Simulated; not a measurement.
A run. Input:

Input:
```yaml
crystal:
  lattice:
    - [2.7208865718, 0.0, 0.0]
    - [-1.3604432859, 2.356356892, 0.0]
    - [0.0, 0.0, 4.29526649]
  atoms:
    - { symbol: Ru, position: [0.3333333333, 0.6666666667, 0.75] }
    - { symbol: Ru, position: [0.6666666667, 0.3333333333, 0.25] }
kpoints:
  mp_grid: { grid: [17, 17, 10] }
  band_path:
    path:
      - [[0.0, 0.0, 0.0], [0.5, 0.0, 0.0], [0.3333333333, 0.3333333333, 0.0], [0.0, 0.0, 0.0], [0.0, 0.0, 0.5], [0.5, 0.0, 0.5], [0.3333333333, 0.3333333333, 0.5], [0.0, 0.0, 0.5]]  # Γ-M-K-Γ-A-L-H-A
      - [[0.5, 0.0, 0.5], [0.5, 0.0, 0.0]]  # L-M
      - [[0.3333333333, 0.3333333333, 0.5], [0.3333333333, 0.3333333333, 0.0]]  # H-K
    npoints: 12
basis: { xc_grid: 2 }
hamiltonian:
  xc: pbe
  pseudopotentials: { kind: paw }
scf:
  n_extra_bands: 8
  convergence: { dr2_threshold: 0.0000000001 }
  occupations: { method: gaussian, width: 0.1 }
checkpoint: { write: metal.run }
output:
  forces: true
  stress: true
  eigenvalues: true
  cutoff_correction: 700 eV
  dos:
    e_range: [-15.0, 12.0]
    de: 0.05
    nscf_kmesh: { grid: [26, 26, 15] }
    projected: { site_lists: { cell: [Ru] } }
```

Output (shortened):

```
Pseudopotential: Ru, paw, valence charge 16
Functional definition: PBE
Crystal: 2 atoms, lattice volume = 27.539 Å³
Basis set: ecut = 420 eV, 537 PW (Γ), exchange–correlation on 40×40×60 points (8 copies of the dense FFT grid, shifted against one another)
Bands: 24, of which v1, the nominal top of the filled ones, is band 16 counted from 1 (15 counted from 0)
Symmetry: 24 space group operations
Space group: P63/mmc (ITA 194), of the structure as read, at distance tolerance 3.0e-5 Å
k-points: 198 of 2890
SCF iter   1: F=—  HF=-11757.372966 eV  |F-HF|=—  |Δ(HF+E_count)|=         —  Δρ=6.45e-3  dr2=2.37e-3  ethr=1.77e-3  ⟨swp⟩=5.0  Hψ=21062  notcnv=0  defer=33
preconditioner: auto → none
SCF iter   2: F=—  HF=-11757.374858 eV  |F-HF|=—  |Δ(HF+E_count)|=   1.89e-3  Δρ=3.76e-3  dr2=8.24e-4  ethr=7.40e-6  ⟨swp⟩=2.0  Hψ=7988  notcnv=0  defer=48
SCF iter   3: F=—  HF=-11757.375958 eV  |F-HF|=—  |Δ(HF+E_count)|=   1.10e-3  Δρ=2.88e-4  dr2=9.40e-6  ethr=2.58e-6  ⟨swp⟩=2.2  Hψ=5918  notcnv=0  defer=48
SCF iter   4: F=—  HF=-11757.375923 eV  |F-HF|=—  |Δ(HF+E_count)|=   3.57e-5  Δρ=1.18e-4  dr2=6.66e-7  ethr=2.94e-8  ⟨swp⟩=2.1  Hψ=7376  notcnv=0  defer=48
SCF iter   5: F=—  HF=-11757.375924 eV  |F-HF|=—  |Δ(HF+E_count)|=   1.04e-6  Δρ=3.35e-5  dr2=4.18e-8  ethr=2.08e-9  ⟨swp⟩=3.0  Hψ=7293  notcnv=0  defer=48
SCF iter   6: F=—  HF=-11757.375924 eV  |F-HF|=—  |Δ(HF+E_count)|=   1.11e-7  Δρ=2.56e-6  dr2=9.15e-10  ethr=1.31e-10  ⟨swp⟩=2.5  Hψ=6756  notcnv=0  defer=48
SCF iter   7: F=-11757.375924 eV  HF=-11757.375924 eV  |F-HF|=1.27e-11  |Δ(HF+E_count)|=  2.26e-10  Δρ=5.83e-7  dr2=1.46e-11  ethr=1.00e-12  ⟨swp⟩=7.3  Hψ=20334  notcnv=0
SCF 1 converged in 7 iterations: F = -11757.375924 eV  dr2 = 1.46e-11
NSCF: frozen V_eff on 111 k-points
NSCF: frozen V_eff on 560 k-points
SCF converged after 7 iterations
Free energy (F): -11757.375924 eV
Harris-Foulkes:  -11757.375924 eV  (|F-HF|=1.27e-11)
Internal energy: -11757.364143 eV  (E = F + TS)
E sigma→0 (E₀):  -11757.370034 eV
Entropy (-TS):   -0.011780 eV (-5.890 meV/atom)
Estimated correction to a cutoff of 700 eV: -0.005107 eV
Fermi energy:    23.137371 eV
--- Per-component energies (eV) ---
  E_band       = -117.797495
  E_kinetic    = 1027.589886
  E_local      = -2544.649412  (includes V_loc(G=0)·N_el)
  E_nonlocal   = 685.763204
  E_hartree    = 817.428590
  E_xc         = -380.995991
  E_vxc        = -478.322343  (∫ρ·V_xc dr)
  E_paw        = -6921.270624  (= ΣΔE_a)
  E_vpaw       = -443.035584  (= ΣTr[D̂ρ^β])
  E_aug_tail   = -0.000377  (compensation charges beyond the density's cutoff)
  E_ewald      = -4441.229418
  E_smearing   = -0.011780  (= −TS)
  E_closure    =  0.000000  (closes the sum)
  Σ components = -11757.375924   (vs F -11757.375924, Δ=0.00e0)
  [band-id]    e_kinetic+e_local+e_nonlocal+2·e_hartree+e_vxc+e_vpaw+e_augmentation_tail = -117.797447   (vs E_band -117.797495, Δ=4.76e-5)
--- Forces (eV/Å), atoms counted from 1 ---
  atom   1  Ru     0.00000000     0.00000000     0.00000000
  atom   2  Ru     0.00000000     0.00000000     0.00000000
  max |Σ_I F_I| component: 9.25e-18 eV/Å
--- Stress (GPa, compression-positive) ---
       -0.005195       0.000000       0.000000
        0.000000      -0.005195       0.000000
        0.000000       0.000000      -0.006453
  P = ⅓ Tr σ = -0.0056 GPa (-0.056 kbar)
--- Band table (eV; the first three rows and the last of 198) ---
  k-point 0: bands = ["-49.9923", "-49.7971", "-20.4554", "-19.5671", "-19.5671", "-19.4019", "-19.4019", "-19.3550", "15.2178", "17.0229", "20.5702", "20.5702", "20.7691", "21.2415", "21.2415", "21.7379", "21.7379", "24.2767", "24.2767", "24.4244", …
  k-point 1: bands = ["-49.9876", "-49.8019", "-20.4297", "-19.5631", "-19.5631", "-19.4060", "-19.4060", "-19.3833", "15.3290", "17.0596", "20.5007", "20.5007", "20.7135", "21.1753", "21.1753", "21.8944", "21.8944", "24.0457", "24.2837", "24.2837", …
  k-point 2: bands = ["-49.9739", "-49.8160", "-20.3546", "-19.5515", "-19.5515", "-19.4648", "-19.4178", "-19.4178", "15.6500", "17.1575", "20.3791", "20.3791", "20.5654", "21.0028", "21.0028", "22.2680", "22.2680", "23.1284", "24.2753", "24.2753", …
  k-point 197: bands = ["-49.7843", "-49.7843", "-20.2325", "-20.2325", "-19.9616", "-19.9616", "-19.5463", "-19.5463", "18.4252", "18.4252", "19.1533", "19.1533", "20.4402", "20.4402", "21.9906", "21.9906", "24.3391", "24.3391", "31.0972", "31.0972", …
```

Cost: roughly 28 core-seconds on shared cores.

Space group P6_3/mmc (hcp (Mg type)). Symmetry was held in the PBE relaxation. The run is not spin-polarised. Scalar-relativistic: spin–orbit coupling is off unless named, which matters more the heavier the elements.

Potentials: the later of the program's two PAW sets.

The program is a plane-wave DFT code.
